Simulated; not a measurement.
A starting guess for ZrMo:

```
CELL_PARAMETERS angstrom
      3.38715     0.00000     0.00000
      0.00000     3.38715     0.00000
      0.00000     0.00000     3.38715
ATOMIC_POSITIONS crystal
  Mo 0.00000 0.00000 0.00000
  Zr 0.50000 0.50000 0.50000
```

Problem. What pressure does plane-wave PAW PBEsol find here?

Solution. -10.9 GPa.

Problem. Cell and atoms are relaxed under the start's symmetry. What changes?

Solution. The volume shrinks by 7.4 % and the energy changes by -52 meV/atom; space group Pm-3m. Structure at the end of this first relaxation, on a coarse k-mesh:
```
CELL_PARAMETERS angstrom
      3.30145     0.00000     0.00000
      0.00000     3.30145     0.00000
      0.00000     0.00000     3.30145
ATOMIC_POSITIONS crystal
  Mo 0.00000 0.00000 0.00000
  Zr 0.50000 0.50000 0.50000
```

The start of the workflow was typed in or built on a structure type; neither database checked (COD, Materials Project) lists it. Whether it is the stable phase at ambient conditions was not checked. The PBEsol relaxation kept the symmetry of its start; whether a distortion lowers the energy is not shown. No spin polarisation was allowed.

Potentials: the earlier of the program's two PAW sets. The files were generated under PBE; for other functionals the program regenerates the frozen cores, and for LDA and PBEsol the local potential too.
